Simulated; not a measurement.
NbC (rock salt), relaxed and computed with several functionals (plane waves, PAW).

```json
[
 {"functional": "LDA", "a (Å)": "4.427", "ΔH_f (eV/atom)": "-0.62", "B₀ by P(V) fit (GPa)": "333", "K_Hill (GPa)": "333", "G_Hill (GPa)": "224", "highest Γ mode, no LO–TO term (cm⁻¹)": "551", "Θ_D (K)": "787"},
 {"functional": "PBE", "a (Å)": "4.485", "ΔH_f (eV/atom)": "-0.54", "B₀ by P(V) fit (GPa)": "300", "K_Hill (GPa)": "300", "G_Hill (GPa)": "205", "highest Γ mode, no LO–TO term (cm⁻¹)": "517", "Θ_D (K)": "756"},
 {"functional": "PBEsol", "a (Å)": "[?]", "ΔH_f (eV/atom)": "[?]", "B₀ by P(V) fit (GPa)": "[?]", "K_Hill (GPa)": "[?]", "G_Hill (GPa)": "[?]", "highest Γ mode, no LO–TO term (cm⁻¹)": "[?]", "Θ_D (K)": "[?]"}
]
```

Some entries are withheld; supply them.


- PBEsol, a (Å): 4.450
- PBEsol, ΔH_f (eV/atom): -0.62
- PBEsol, B₀ by P(V) fit (GPa): 320
- PBEsol, K_Hill (GPa): 320
- PBEsol, G_Hill (GPa): 217
- PBEsol, highest Γ mode, no LO–TO term (cm⁻¹): 542
- PBEsol, Θ_D (K): 776

All cells were relaxed under the symmetry of their starts (and spin orders); stability against distortions was not tested throughout. Rows with no word on spin ran without spin polarisation. Scalar-relativistic: spin–orbit coupling is off unless named, which matters more the heavier the elements.

Potentials: the later of the program's two PAW sets.

The program is a plane-wave DFT code.

Formation energies count from the lowest solids of the elements computed at the same level, not from gases.
